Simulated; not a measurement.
AlNi₃:
```yaml
crystal:
  lattice:
    - [3.52631, 0.00000, 0.00000]
    - [0.00000, 3.52631, 0.00000]
    - [0.00000, 0.00000, 3.52631]
  atoms:
    - { symbol: Al, position: [0.00000, 0.00000, 0.00000] }
    - { symbol: Ni, position: [0.00000, 0.50000, 0.50000] }
    - { symbol: Ni, position: [0.50000, 0.00000, 0.50000] }
    - { symbol: Ni, position: [0.50000, 0.50000, 0.00000] }
```

Relaxed with r²SCAN. The run started spin-polarised and ended ferromagnetic.

Question: Tabulate the valence density and the electron localisation function along the shortest Al–Ni contact (2.49 Å), DFT-r²SCAN with PAW potentials.

Answer: 

| distance from Al (Å) | density (e/Å³) | ELF |
|---|---|---|
| 0.25 | 0.06 | 0.07 |
| 0.37 | 0.07 | 0.01 |
| 0.50 | 0.10 | 0.02 |
| 0.62 | 0.14 | 0.10 |
| 0.75 | 0.19 | 0.27 |
| 0.87 | 0.23 | 0.42 |
| 1.00 | 0.26 | 0.48 |
| 1.12 | 0.28 | 0.46 |
| 1.25 | 0.30 | 0.38 |
| 1.37 | 0.35 | 0.28 |
| 1.50 | 0.46 | 0.22 |
| 1.62 | 0.72 | 0.22 |
| 1.75 | 1.50 | 0.26 |
| 1.87 | 3.46 | 0.31 |
| 1.99 | 8.15 | 0.38 |
| 2.12 | 18.12 | 0.47 |
| 2.24 | 34.49 | 0.59 |

The density is the valence pseudo-density with augmentation charge, so density and ELF within about 1 Å of a nucleus are not all-electron values.

Space group Pm-3m (Cu3Au type). Symmetry was held in the r²SCAN relaxation. Spin order of the final state: ferromagnetic, the only order run, not a proven ground state. Other orbital occupations within this spin state were not tried.

Potentials: the later of the program's two PAW sets.
